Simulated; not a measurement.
Relaxed CoPtO2 (delafossite type, space group R-3m):

```yaml
crystal:
  lattice:
    - [1.40432, 0.81078, 5.90614]
    - [-1.40432, 0.81078, 5.90614]
    - [0.00000, -1.62156, 5.90614]
  atoms:
    - { symbol: Pt, position: [0.00000, 0.00000, 0.00000] }
    - { symbol: Co, position: [0.50000, 0.50000, 0.50000] }
    - { symbol: O, position: [0.11223, 0.11223, 0.11223] }
    - { symbol: O, position: [0.88777, 0.88777, 0.88777] }
```

In each cell atom 1 (Pt, nearest neighbour O at 1.989 Å; its periodic images, 2.8 Å or more away, move with it) moves by s·(0.577, 0.577, 0.577) (along Cartesian [111]), the rest being held.

Computed with PBEsol (plane waves to 420 eV, PAW, scalar-relativistic). k mesh 14×14×14 (Γ-centred), Fermi-Dirac smearing 0.05 eV. Energies are smeared free energies. Compression counts positive. With partly filled bands, energies and forces of such displacements shift with the k mesh and the smearing. F∥ is the force on the atom along that direction. F⊥ is the part of the force across the line. On this mesh the relaxed cell isn't quite at rest: it carries a pressure of 0.2 GPa (compression positive) at the zero of the scan. CoPtO2 is run without spin polarisation and with no Hubbard U. CoPtO2 was placed on the delafossite prototype; in this space group it isn't among the measured cells at hand, so whether it has been observed is unchecked. CoPtO2 was relaxed with its symmetry unable to fall. Spin-orbit coupling is left out, though Pt is heavy. The PAW data are the program's earlier set. ΔE is measured from the undisplaced structure.

```csv
s (Å),ΔE (meV/cell),F∥ (eV/Å),P (GPa),|F⊥| (eV/Å)
-0.400,1033,4.835,10.6,4.462
-0.320,676,4.059,7.0,3.330
-0.240,387,3.155,4.1,2.347
-0.160,174,2.156,1.9,1.488
-0.080,44,1.094,0.6,0.720
0.000,0,0.000,0.2,0.000
0.080,44,-1.094,0.6,0.720
0.160,174,-2.156,1.9,1.488
0.240,387,-3.155,4.1,2.347
0.320,676,-4.059,7.0,3.330
0.400,1033,-4.835,10.6,4.462
```

What the scan shows:

The energy at s = 0.400 Å is 1033 meV/cell and the force along the line at s = -0.400 Å is 4.84 eV/Å. The force constant k = d²E/ds² at s = 0 (finite differences) is 13.7 eV/Å². Symmetry of the curve: even: the same for both signs. Shape of the curve: a single well with its minimum at or next to zero displacement. Harmonic estimate at the end of the scan: ½ks² = 1099 meV/cell against the computed 1033 meV/cell, so the well is softer than harmonic there.

(For displaced atoms, the force is minus the slope of the energy, and its curvature is a force constant, which sets phonon frequencies.)
